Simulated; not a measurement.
## Fields on a plane of FeS2 (pyrite type, space group Pa-3)

```
CELL_PARAMETERS angstrom
      5.40284     0.00000     0.00000
      0.00000     5.40284     0.00000
      0.00000     0.00000     5.40284
ATOMIC_POSITIONS crystal
  Fe 0.00000 0.00000 0.00000
  Fe 0.50000 0.50000 0.00000
  Fe 0.00000 0.50000 0.50000
  Fe 0.50000 0.00000 0.50000
  S  0.38500 0.38500 0.38500
  S  0.88500 0.11500 0.61500
  S  0.61500 0.88500 0.11500
  S  0.11500 0.61500 0.88500
  S  0.61500 0.61500 0.61500
  S  0.11500 0.88500 0.38500
  S  0.38500 0.11500 0.88500
  S  0.88500 0.38500 0.11500
```

The slice is a {210} plane (indices of the conventional cell) through the point (0.000, 0.000, 0.000) (fractional), spanned by u = [100] and v = [021] in vectors of this cell: u (5.40 Å) and v (12.08 Å, at 90° to u). It covers one period; positions are fractions (u, v).

Atoms on it: Fe at (0.00, 0.00); Fe at (0.50, 0.50). Other atoms lie within 1 Å of the plane.

These are r2SCAN (plane waves to 500 eV, PAW, scalar-relativistic) values and carry that method's errors. k mesh 5×5×5. These are valence fields of a PAW run, semicore shells included where kept as valence: close to a nucleus they are smooth pseudo fields. FeS2 is run without spin polarisation. FeS2 was relaxed with its symmetry unable to fall.

| v \ u | 0.00 | 0.18 | 0.36 | 0.55 | 0.73 | 0.91 |
|---|---|---|---|---|---|---|
| 0.92 | <2.0 | 6.9 | 9.5 | 6.2 | 8.2 | 6.1 |
| 0.83 | x | x | 8.5 | 6.5 | 8.7 | 6.8 |
| 0.75 | 5.3 | 3.4 | 9.5 | 2.8 | 6.3 | 8.7 |
| 0.67 | 7.3 | 10.3 | 9.6 | 9.9 | 9.3 | 6.5 |
| 0.58 | x | 10.1 | 7.4 | 3.8 | <2.0 | x |
| 0.50 | <2.0 | <2.0 | x | x | 5.3 | x |
| 0.42 | x | x | 6.9 | 3.4 | 9.8 | 6.2 |
| 0.33 | 7.3 | 7.6 | 9.8 | 9.7 | 10.2 | 9.1 |
| 0.25 | 5.3 | 9.5 | <2.0 | 7.3 | 8.5 | <2.0 |
| 0.17 | x | 9.8 | 6.8 | 7.9 | <2.0 | x |
| 0.08 | <2.0 | 9.2 | 5.3 | 8.7 | 9.2 | 3.2 |
| 0.00 | x | <2.0 | x | <2.0 | 4.1 | x |

Values: electrostatic potential energy of an electron, from the cell's mean, in eV. Points within 0.9 Å of a nucleus are blanked (x), as the pseudised field means little there. Values under 2 eV are set to 2. The zero, the cell's mean, hangs on the PAW cores.

```tsv
v \ u	0.00	0.18	0.36	0.55	0.73	0.91
0.88	0.86	0.81	0.12	0.15	0.08	0.40
0.75	0.68	0.77	0.12	0.82	0.62	0.21
0.62	0.86	0.06	0.15	0.10	0.55	0.90
0.50	0.82	0.77	0.22	x	0.51	0.75
0.38	0.86	0.81	0.12	0.15	0.08	0.40
0.25	0.68	0.16	0.85	0.44	0.37	0.86
0.12	0.86	0.06	0.15	0.10	0.55	0.90
0.00	x	0.16	0.72	0.80	0.76	0.53
```

Values: electron localisation function (ELF). Points within 0.4 Å of a nucleus are blanked (x), as the pseudised field means little there.
